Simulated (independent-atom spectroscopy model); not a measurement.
# Microprobe k-ratios of NaHF₂

Material: NaHF₂, density 2.145 g/cm³ (from a cell in the Crystallography Open Database). k-ratios are calculated against notional pure-element standards by Monte Carlo with 8000 tracks; absorption is included, secondary fluorescence is not, and H to Be give no line. Absorption of lines under 1 keV comes from tables that are poor there, so their k-ratios are uncertain by tens of per cent; lines near an edge of the matrix are ill-defined too.

Beam 5 keV at normal incidence, take-off angle 52.5°.

```
 line  mass share (%)  k-ratio  k / mass fraction  escaping fraction  mean depth (nm)
Na Kα            37.1    0.322               0.87               0.90              120
 F Kα            61.3    0.595               0.97               0.96              130
```

Run: 0.17 s of CPU time on 1 thread of Intel(R) Xeon(R) Processor @ 2.60GHz (shared host), peak memory 0.87 GiB. The time includes the standards where they had not yet been cached.
